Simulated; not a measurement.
Input file:

```yaml
crystal:
  lattice:
    - [1.9832164494, 1.1450105509, 13.452184581]
    - [-1.9832164494, 1.1450105509, 13.452184581]
    - [0.0, -2.2900211019, 13.452184581]
  atoms:
    - { symbol: Mg, position: [1.0, 1.0, 1.0] }
    - { symbol: In, position: [0.7646876911, 0.7646876911, 0.7646876911] }
    - { symbol: In, position: [0.2353123089, 0.2353123089, 0.2353123089] }
    - { symbol: Se, position: [0.8688744676, 0.8688744676, 0.8688744676] }
    - { symbol: Se, position: [0.7003414207, 0.7003414207, 0.7003414207] }
    - { symbol: Se, position: [0.1311255324, 0.1311255324, 0.1311255324] }
    - { symbol: Se, position: [0.2996585793, 0.2996585793, 0.2996585793] }
    - { symbol: H, position: [0.4058694538, 0.4058694538, 0.4058694538] }
    - { symbol: H, position: [0.5941305462, 0.5941305462, 0.5941305462] }
basis:
  ecutwfc: 420
kpoints:
  mp_grid: { grid: [12, 12, 12] }
hamiltonian:
  xc: pbe
  dispersion: d3bj
scf:
  occupations: { method: gaussian, width: 0.1 }
output:
  forces: true
  stress: true
  eigenvalues: true
relax:
  adjacent_minimum: "off"
  f_tol: 0.025
  max_steps: 70
  cell: { stress_tol: 0.12 }
```

Launched with
```bash
dft run input.yaml --threads 2 --pin off --max-ram 5120MiB --backend cpu --events-out ev --progress --plain --runs-dir out
```

All numbers below come from an electronic-structure code, DFT PBE+D3(BJ), scalar-relativistic, plane waves, PAW.

Part of what the program printed, abridged:

```
Pseudopotentials: kind: paw
Pseudopotential: Mg, paw, valence charge 10, recommended cutoff 420 eV (normal)
Pseudopotential: In, paw, valence charge 13, recommended cutoff 420 eV (normal)
Pseudopotential: Se, paw, valence charge 16, recommended cutoff 420 eV (normal)
Pseudopotential: H, paw, valence charge 1, recommended cutoff 420 eV (normal)
Functional definition: PBE
Crystal: 9 atoms, lattice volume = 183.284 Å³
Basis set: ecut = 420 eV, 3621 PW (Γ), FFT grids on a1−a3, a2−a3, a3, exchange–correlation on 54×54×192 points (8 copies of the dense FFT grid, shifted against one another)
Bands: 62, of which v1, the nominal top of the filled ones, is band 51 counted from 1 (50 counted from 0)
Symmetry: 12 space group operations
Space group: R-3m (ITA 166), of the structure as read, at distance tolerance 5.7e-5 Å
k-points: 189 of 1728
Initial density: superposition of atomic densities (neutral atoms: chi_scale 0, normalization atom), corrected by the library's trained network
Initial wavefunctions: pseudopotential atomic-orbital guess
Functional: x = pbe(κ = 0.804, μ = 0.21951497), c = pbe(β = 0.06672455)
SCF iter   1: F=—  HF=-35031.194882 eV  |F-HF|=—  |Δ(HF+E_count)|=         —  Δρ=3.86e-3  dr2=6.97e-2  ethr=1.77e-3  ⟨swp⟩=5.9  Hψ=42927  notcnv=0  defer=113
SCF iter   2: F=—  HF=-35031.182609 eV  |F-HF|=—  |Δ(HF+E_count)|=   1.23e-2  Δρ=2.84e-3  dr2=2.20e-2  ethr=6.83e-5  ⟨swp⟩=2.1  Hψ=17589  notcnv=0  defer=280
SCF iter   3: F=—  HF=-35031.180477 eV  |F-HF|=—  |Δ(HF+E_count)|=   2.13e-3  Δρ=2.06e-3  dr2=1.75e-2  ethr=2.16e-5  ⟨swp⟩=2.0  Hψ=16265  notcnv=0  defer=280
SCF iter   4: F=—  HF=-35031.176832 eV  |F-HF|=—  |Δ(HF+E_count)|=   3.65e-3  Δρ=8.34e-4  dr2=1.42e-3  ethr=1.72e-5  ⟨swp⟩=2.0  Hψ=15966  notcnv=0  defer=280
SCF iter   5: F=—  HF=-35031.176573 eV  |F-HF|=—  |Δ(HF+E_count)|=   2.59e-4  Δρ=2.94e-4  dr2=1.73e-4  ethr=1.39e-6  ⟨swp⟩=2.0  Hψ=16253  notcnv=0  defer=280
SCF iter   6: F=—  HF=-35031.176572 eV  |F-HF|=—  |Δ(HF+E_count)|=   7.69e-7  Δρ=9.93e-5  dr2=1.92e-5  ethr=1.69e-7  ⟨swp⟩=2.0  Hψ=16242  notcnv=0  defer=280
SCF iter   7: F=—  HF=-35031.176601 eV  |F-HF|=—  |Δ(HF+E_count)|=   2.94e-5  Δρ=2.27e-5  dr2=1.14e-6  ethr=1.89e-8  ⟨swp⟩=2.0  Hψ=16482  notcnv=0  defer=304
SCF iter   8: F=—  HF=-35031.176601 eV  |F-HF|=—  |Δ(HF+E_count)|=   2.06e-7  Δρ=6.51e-6  dr2=4.00e-7  ethr=1.11e-9  ⟨swp⟩=2.0  Hψ=18727  notcnv=0  defer=304
SCF iter   9: F=-35031.176601 eV  HF=-35031.176601 eV  |F-HF|=9.07e-9  |Δ(HF+E_count)|=   4.09e-8  Δρ=2.26e-6  dr2=1.35e-8  ethr=9.80e-11  ⟨swp⟩=7.7  Hψ=54614  notcnv=0
SCF 1 converged in 9 iterations: F = -35031.176601 eV  dr2 = 1.35e-8
relax step   1: F+E_penalty+E_count = -35031.17660126 eV  Δ(F+E_penalty+E_count) = +0.000e0 eV  max|allowed force component| = 3.326e-2 eV/Å  Δτ_max = 0.0000 Å  P = +0.056 GPa  Ω = 183.284 Å³  (9 SCF iters, dr2 threshold 1.00e-7 eV, accepted)
Crystal: 9 atoms, lattice volume = 183.024 Å³
Initial density: handed on by an earlier stage of this run
Initial wavefunctions: those handed on with the density
SCF iter   1: F=—  HF=-35031.178820 eV  |F-HF|=—  |Δ(HF+E_count)|=         —  Δρ=1.20e-3  dr2=5.03e-3  ethr=4.97e-6  ⟨swp⟩=2.0  Hψ=38853  notcnv=0
SCF iter   2: F=—  HF=-35031.178480 eV  |F-HF|=—  |Δ(HF+E_count)|=   3.40e-4  Δρ=6.27e-4  dr2=1.31e-3  ethr=4.93e-6  ⟨swp⟩=2.0  Hψ=20532  notcnv=0
SCF iter   3: F=—  HF=-35031.178119 eV  |F-HF|=—  |Δ(HF+E_count)|=   3.61e-4  Δρ=1.85e-4  dr2=1.89e-4  ethr=1.28e-6  ⟨swp⟩=2.0  Hψ=20446  notcnv=0
SCF iter   4: F=—  HF=-35031.178090 eV  |F-HF|=—  |Δ(HF+E_count)|=   2.91e-5  Δρ=6.27e-5  dr2=1.48e-5  ethr=1.85e-7  ⟨swp⟩=2.1  Hψ=13441  notcnv=0
SCF iter   5: F=—  HF=-35031.178109 eV  |F-HF|=—  |Δ(HF+E_count)|=   1.98e-5  Δρ=3.64e-5  dr2=3.78e-6  ethr=1.45e-8  ⟨swp⟩=2.0  Hψ=13900  notcnv=0
SCF iter   6: F=—  HF=-35031.178109 eV  |F-HF|=—  |Δ(HF+E_count)|=   4.83e-7  Δρ=2.14e-5  dr2=1.50e-6  ethr=3.71e-9  ⟨swp⟩=2.0  Hψ=21071  notcnv=0
SCF iter   7: F=—  HF=-35031.178109 eV  |F-HF|=—  |Δ(HF+E_count)|=   3.84e-7  Δρ=7.99e-6  dr2=1.27e-7  ethr=1.47e-9  ⟨swp⟩=3.0  Hψ=21943  notcnv=0
SCF iter   8: F=-35031.178109 eV  HF=-35031.178109 eV  |F-HF|=1.93e-8  |Δ(HF+E_count)|=   1.20e-8  Δρ=2.44e-6  dr2=2.45e-8  ethr=6.78e-11  ⟨swp⟩=4.1  Hψ=34701  notcnv=0
SCF 2 converged in 8 iterations: F = -35031.178109 eV  dr2 = 2.45e-8
relax step   2: F+E_penalty+E_count = -35031.17810853 eV  Δ(F+E_penalty+E_count) = -1.507e-3 eV  max|allowed force component| = 2.186e-2 eV/Å  Δτ_max = 0.0314 Å  P = -0.027 GPa  Ω = 183.024 Å³  energy of the carried Pulay correction = +6.798e-5 eV  (8 SCF iters, dr2 threshold 6.91e-8 eV, accepted)
Crystal: 9 atoms, lattice volume = 183.435 Å³
SCF iter   1: F=—  HF=-35031.179200 eV  |F-HF|=—  |Δ(HF+E_count)|=         —  Δρ=2.37e-3  dr2=3.17e-2  ethr=3.10e-5  ⟨swp⟩=2.0  Hψ=37459  notcnv=0
SCF iter   2: F=—  HF=-35031.175937 eV  |F-HF|=—  |Δ(HF+E_count)|=   3.26e-3  Δρ=8.21e-4  dr2=1.64e-3  ethr=3.10e-5  ⟨swp⟩=2.0  Hψ=12312  notcnv=0
SCF iter   3: F=—  HF=-35031.176103 eV  |F-HF|=—  |Δ(HF+E_count)|=   1.66e-4  Δρ=6.63e-4  dr2=1.34e-3  ethr=1.61e-6  ⟨swp⟩=2.0  Hψ=16850  notcnv=0
SCF iter   4: F=—  HF=-35031.175723 eV  |F-HF|=—  |Δ(HF+E_count)|=   3.79e-4  Δρ=2.34e-4  dr2=1.45e-4  ethr=1.31e-6  ⟨swp⟩=2.0  Hψ=16478  notcnv=0
SCF iter   5: F=—  HF=-35031.175709 eV  |F-HF|=—  |Δ(HF+E_count)|=   1.45e-5  Δρ=1.34e-4  dr2=6.50e-5  ethr=1.42e-7  ⟨swp⟩=2.0  Hψ=13692  notcnv=0
SCF iter   6: F=—  HF=-35031.175698 eV  |F-HF|=—  |Δ(HF+E_count)|=   1.09e-5  Δρ=6.34e-5  dr2=1.07e-5  ethr=6.38e-8  ⟨swp⟩=2.0  Hψ=13614  notcnv=0
SCF iter   7: F=—  HF=-35031.175695 eV  |F-HF|=—  |Δ(HF+E_count)|=   3.26e-6  Δρ=6.97e-6  dr2=7.58e-8  ethr=1.05e-8  ⟨swp⟩=2.0  Hψ=14171  notcnv=0
SCF iter   8: F=—  HF=-35031.175719 eV  |F-HF|=—  |Δ(HF+E_count)|=   2.39e-5  Δρ=2.24e-6  dr2=1.80e-8  ethr=7.43e-11  ⟨swp⟩=2.0  Hψ=21292  notcnv=0
SCF iter   9: F=—  HF=-35031.175719 eV  |F-HF|=—  |Δ(HF+E_count)|=   3.81e-9  Δρ=8.48e-7  dr2=2.70e-9  ethr=1.76e-11  ⟨swp⟩=2.0  Hψ=21194  notcnv=0
SCF iter  10: F=-35031.175719 eV  HF=-35031.175719 eV  |F-HF|=1.31e-10  |Δ(HF+E_count)|=   1.27e-9  Δρ=2.16e-7  dr2=2.12e-10  ethr=1.00e-12  ⟨swp⟩=4.1  Hψ=41493  notcnv=0
SCF 3 converged in 10 iterations: F = -35031.175719 eV  dr2 = 2.12e-10
relax step   3: F+E_penalty+E_count = -35031.17571850 eV  Δ(F+E_penalty+E_count) = +2.390e-3 eV  max|allowed force component| = 7.892e-2 eV/Å  Δτ_max = 0.1051 Å  P = +0.064 GPa  Ω = 183.435 Å³  energy of the carried Pulay correction = -3.957e-5 eV  (10 SCF iters, rejected (line search))
Crystal: 9 atoms, lattice volume = 182.850 Å³
SCF iter   1: F=—  HF=-35031.180391 eV  |F-HF|=—  |Δ(HF+E_count)|=         —  Δρ=1.54e-3  dr2=7.22e-3  ethr=7.09e-6  ⟨swp⟩=2.0  Hψ=40856  notcnv=0
SCF iter   2: F=—  HF=-35031.179650 eV  |F-HF|=—  |Δ(HF+E_count)|=   7.41e-4  Δρ=7.79e-4  dr2=1.47e-3  ethr=7.08e-6  ⟨swp⟩=2.0  Hψ=16746  notcnv=0
SCF iter   3: F=—  HF=-35031.179322 eV  |F-HF|=—  |Δ(HF+E_count)|=   3.28e-4  Δρ=3.45e-4  dr2=3.43e-4  ethr=1.44e-6  ⟨swp⟩=2.0  Hψ=16846  notcnv=0
SCF iter   4: F=—  HF=-35031.179225 eV  |F-HF|=—  |Δ(HF+E_count)|=   9.74e-5  Δρ=1.45e-4  dr2=5.43e-5  ethr=3.37e-7  ⟨swp⟩=2.0  Hψ=15930  notcnv=0
SCF iter   5: F=—  HF=-35031.179201 eV  |F-HF|=—  |Δ(HF+E_count)|=   2.37e-5  Δρ=4.62e-5  dr2=6.96e-6  ethr=5.33e-8  ⟨swp⟩=2.0  Hψ=16648  notcnv=0
SCF iter   6: F=—  HF=-35031.179228 eV  |F-HF|=—  |Δ(HF+E_count)|=   2.68e-5  Δρ=2.60e-5  dr2=1.91e-6  ethr=6.82e-9  ⟨swp⟩=2.1  Hψ=17095  notcnv=0
SCF iter   7: F=—  HF=-35031.179227 eV  |F-HF|=—  |Δ(HF+E_count)|=   3.80e-7  Δρ=8.13e-6  dr2=1.93e-7  ethr=1.87e-9  ⟨swp⟩=2.0  Hψ=20562  notcnv=0
SCF iter   8: F=—  HF=-35031.179227 eV  |F-HF|=—  |Δ(HF+E_count)|=   6.86e-8  Δρ=2.90e-6  dr2=2.36e-8  ethr=1.89e-10  ⟨swp⟩=2.0  Hψ=21159  notcnv=0
SCF iter   9: F=—  HF=-35031.179227 eV  |F-HF|=—  |Δ(HF+E_count)|=   1.25e-9  Δρ=8.57e-7  dr2=1.97e-9  ethr=2.32e-11  ⟨swp⟩=2.0  Hψ=14012  notcnv=0
SCF iter  10: F=-35031.179227 eV  HF=-35031.179227 eV  |F-HF|=2.76e-10  |Δ(HF+E_count)|=   1.11e-9  Δρ=2.08e-7  dr2=2.87e-10  ethr=1.00e-12  ⟨swp⟩=4.1  Hψ=41452  notcnv=0
SCF 4 converged in 10 iterations: F = -35031.179227 eV  dr2 = 2.87e-10
relax step   4: F+E_penalty+E_count = -35031.17922726 eV  Δ(F+E_penalty+E_count) = -1.119e-3 eV  max|allowed force component| = 6.007e-3 eV/Å  Δτ_max = 0.0508 Å  P = +0.001 GPa  Ω = 182.850 Å³  energy of the carried Pulay correction = +1.135e-4 eV  (10 SCF iters, accepted)
Initial wavefunctions: pseudopotential atomic-orbital guess (no wavefunctions were taken with the density)
SCF iter   1: F=—  HF=-35031.179086 eV  |F-HF|=—  |Δ(HF+E_count)|=         —  Δρ=4.82e-6  dr2=6.59e-9  ethr=1.75e-7  ⟨swp⟩=3.0  Hψ=72316  notcnv=0
SCF iter   2: F=—  HF=-35031.179107 eV  |F-HF|=—  |Δ(HF+E_count)|=   2.06e-5  Δρ=9.84e-7  dr2=1.29e-9  ethr=6.46e-12  ⟨swp⟩=3.3  Hψ=29416  notcnv=0
SCF iter   3: F=-35031.179107 eV  HF=-35031.179107 eV  |F-HF|=3.57e-10  |Δ(HF+E_count)|=  8.88e-10  Δρ=4.17e-7  dr2=3.66e-10  ethr=1.00e-12  ⟨swp⟩=6.8  Hψ=50729  notcnv=0
SCF 5 converged in 3 iterations: F = -35031.179107 eV  dr2 = 3.66e-10
SCF converged after 3 iterations
Free energy (F): -35031.179107 eV
Harris-Foulkes:  -35031.179107 eV  (|F-HF|=3.57e-10)
Internal energy: -35031.158800 eV  (E = F + TS)
E sigma→0 (E₀):  -35031.168953 eV
Entropy (-TS):   -0.020307 eV (-2.256 meV/atom)
Fermi energy:    7.260740 eV
--- Per-component energies (eV) ---
  E_band       = -1992.782553
  E_kinetic    = 1062.101427
  E_local      = -14203.717231  (includes V_loc(G=0)·N_el)
  E_nonlocal   = -1549.021903
  E_hartree    = 6556.225660
  E_xc         = -892.129109
  E_vxc        = -649.365014  (∫ρ·V_xc dr)
  E_paw        = -16251.831507  (= ΣΔE_a)
  E_vpaw       = 234.774487  (= ΣTr[D̂ρ^β])
  E_aug_tail   = -0.004197  (compensation charges beyond the density's cutoff)
  E_ewald      = -9750.170056
  E_disp       = -2.611883  (pairwise vdW)
  E_smearing   = -0.020307  (= −TS)
--- Forces (eV/Å), atoms counted from 1 ---
  atom   1  Mg     0.00000000     0.00000000     0.00000000
  atom   2  In     0.00000000     0.00000000    -0.00600860
  atom   3  In     0.00000000     0.00000000     0.00600860
  atom   4  Se     0.00000000     0.00000000    -0.00174424
  atom   5  Se     0.00000000     0.00000000     0.00240482
  atom   6  Se     0.00000000     0.00000000     0.00174424
  atom   7  Se     0.00000000     0.00000000    -0.00240482
  atom   8  H      0.00000000     0.00000000     0.00176137
  atom   9  H      0.00000000     0.00000000    -0.00176137
--- Stress (GPa, compression-positive) ---
        0.007186       0.000000       0.000000
        0.000000       0.007186       0.000000
        0.000000       0.000000      -0.014401
  P = ⅓ Tr σ =  0.0000 GPa ( 0.000 kbar)
--- Band table (eV; the first three rows and the last of 189) ---
  k-point 0: bands = ["-67.8050", "-39.8474", "-39.8474", "-39.8474", "-39.8474", "-39.8446", "-39.8446", "-39.8437", "-39.8437", "-39.8433", "-39.8433", "-39.7109", "-39.7109", "-39.6764", "-39.6764", "-39.6758", "-39.6758", "-39.5785", "-39.5785", "-39.5785", "-39.5785", "-34.5598", "-34.5598", "-34.5573", "-7.1349", "-7.1023", "-6.9572", "-6.9572", "-6.9568", "-6.9568", "-6.8648", "-6.8648", "-6.8648", "-6.8648", "-6.0943", "-5.6314", "-5.5945", "-4.7477", "0.8131", "1.7561", "4.0367", "6.2003", "6.2195", "6.2195", "6.3726", "6.5026", "6.5026", "6.5932", "6.5932", "6.9873", "6.9873", "8.0403", "9.3709", "10.0134", "11.5365", "12.1361", "12.4995", "12.4995", "12.7500", "12.7500", "12.8081" ...
  k-point 1: bands = ["-67.8050", "-39.8474", "-39.8474", "-39.8474", "-39.8473", "-39.8445", "-39.8445", "-39.8437", "-39.8437", "-39.8433", "-39.8433", "-39.7109", "-39.7109", "-39.6764", "-39.6764", "-39.6758", "-39.6758", "-39.5785", "-39.5785", "-39.5785", "-39.5784", "-34.5600", "-34.5598", "-34.5573", "-7.1316", "-7.1019", "-6.9868", "-6.9788", "-6.9533", "-6.9529", "-6.8694", "-6.8687", "-6.8639", "-6.8638", "-6.0164", "-5.5768", "-5.5343", "-4.7250", "0.8790", "1.7668", "4.0621", "5.5727", "5.9520", "6.1042", "6.1242", "6.3046", "6.3597", "6.5023", "6.5755", "6.9749", "7.2019", "7.9404", "9.6808", "10.1850", "11.6830", "11.7915", "12.5205", "12.5800", "12.8225", "12.8591", "13.0973" ...
  k-point 2: bands = ["-67.8050", "-39.8474", "-39.8474", "-39.8473", "-39.8473", "-39.8445", "-39.8445", "-39.8437", "-39.8437", "-39.8433", "-39.8432", "-39.7109", "-39.7109", "-39.6765", "-39.6764", "-39.6758", "-39.6757", "-39.5785", "-39.5785", "-39.5784", "-39.5784", "-34.5604", "-34.5599", "-34.5572", "-7.1307", "-7.1106", "-7.0472", "-7.0243", "-6.9440", "-6.9435", "-6.8769", "-6.8760", "-6.8600", "-6.8599", "-5.8143", "-5.4362", "-5.3560", "-4.6644", "1.0660", "1.7805", "4.0716", "4.7197", "5.1475", "5.4162", "5.8303", "5.8974", "6.0805", "6.4422", "6.4513", "6.9194", "7.3220", "7.6758", "9.8357", "10.2359", "11.7987", "12.0979", "12.5446", "12.7499", "12.9431", "13.1681", "13.3090" ...
  k-point 188: bands = ["-67.8050", "-39.8474", "-39.8474", "-39.8474", "-39.8474", "-39.8446", "-39.8445", "-39.8437", "-39.8437", "-39.8433", "-39.8433", "-39.7109", "-39.7109", "-39.6764", "-39.6764", "-39.6758", "-39.6758", "-39.5785", "-39.5785", "-39.5785", "-39.5785", "-34.5598", "-34.5598", "-34.5573", "-7.1359", "-7.1013", "-6.9572", "-6.9572", "-6.9568", "-6.9568", "-6.8648", "-6.8648", "-6.8648", "-6.8648", "-6.0200", "-5.8865", "-5.3590", "-4.8073", "1.0614", "1.3837", "4.7026", "5.0489", "6.3065", "6.3065", "6.3171", "6.3171", "6.7337", "6.7337", "6.9453", "6.9453", "7.2892", "7.7400", "9.3142", "10.0576", "11.7811", "12.1471", "12.3575", "12.5156", "12.5156", "12.7098", "12.709 ...
--- Relaxed structure (4 steps of the walk, 3 accepted, 1 SCFs on fresh bases) ---
  F+E_penalty+E_count = -35031.17910688 eV   max|allowed force component| = 6.009e-3 eV/Å   (the final SCF, on the basis selected at the relaxed cell)
  cell:  # Å, volume = 182.8500 Å³
    - [1.98365458, 1.14526350, 13.41442942]
    - [-1.98365458, 1.14526350, 13.41442942]
    - [0.0, -2.29052701, 13.41442942]
  atoms:
    - { symbol: Mg, position: [1.00000000, 1.00000000, 1.0] }
    - { symbol: In, position: [0.76491351, 0.76491351, 0.76491351] }
    - { symbol: In, position: [0.23508648, 0.23508648, 0.23508648] }
    - { symbol: Se, position: [0.86815927, 0.86815927, 0.86815927] }
    - { symbol: Se, position: [0.70038598, 0.70038598, 0.70038598] }
    - { symbol: Se, position: [0.13184072, 0.13184072, 0.13184072] }
    - { symbol: Se, position: [0.29961401, 0.29961401, 0.29961401] }
    - { symbol: H, position: [0.40790635, 0.40790635, 0.40790635] }
    - { symbol: H, position: [0.59209364, 0.59209364, 0.59209364] }
```

The relaxation met its thresholds.

It took 3.5 min on 2 threads of Intel(R) Xeon(R) Platinum 8488C (Sapphire Rapids), on a shared host, peak memory 1.6 GiB.

Spin polarisation was left out, and a magnetic state may lie lower.